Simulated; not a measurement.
The relaxed structure here is a generated cell of GaP: the first start was made by placing the elements on the sites of a structure type, and the end was not matched to a known phase here, so it may be hypothetical. Known forms of GaP include space group No. 216.

A relaxed structure of GaP. Space group Amm2 (No. 38). Method: r2SCAN (plane waves to 500 eV, PAW, scalar-relativistic).

```xyz
4
Lattice="6.2435 0.0000 0.0000 0.0000 1.7565 3.3717 0.0000 -1.7565 3.3717" Properties=species:S:1:pos:R:3 pbc="T T T"
Ga     4.7472     0.0000     6.6778
Ga     1.4962     0.0000     6.6778
P      0.0000     0.0000     4.1263
P      3.1217     0.0000     4.9961
```

| Quantity | Result |
|---|---|
| Volume per atom | 18.49 Å³ |
| Band gap | zero (metallic) |
| Density of states at the Fermi level | about 0.40 states/eV/atom (0.05 eV Fermi–Dirac broadening, 8×15×15 k-mesh) |
| Shortest distances | Ga–P 2.34 Å; Ga–Ga 2.99 Å; P–P 3.24 Å |
| k-mesh | 8×15×15 |

Band energies at high-symmetry points (eV from the Fermi level; labels of this space group; no spin-orbit coupling), from −5 eV up to 1.8 eV:

| point | energies |
|---|---|
| Γ | -1.35 -0.75 -0.64 -0.58 1.08 1.26 |
| Y | -4.91 -4.49 -2.09 0.60 |
| C0 | -4.74 -4.70 -4.37 -4.11 -2.09 -0.72 |
| Σ0 | -4.74 -4.70 -4.37 -4.11 -2.09 -0.72 |
| Z | -4.83 -1.14 -0.64 -0.38 1.04 |
| A0 | -4.47 -4.19 -1.55 -1.54 0.65 1.08 |
| E0 | -4.47 -4.19 -1.55 -1.54 0.65 1.08 |
| T | -2.50 -1.69 -1.61 -0.64 -0.57 1.11 |

No spin polarisation in the result.

The run could not lose the symmetry of its start, so the end can be a saddle point.

It was reached from a disturbed copy of a P-6m2 (No. 187) cell (AFLOW prototype AB_hP2_187_d_a (B_h, as in WC)), against which it lies -0.02 eV/atom.
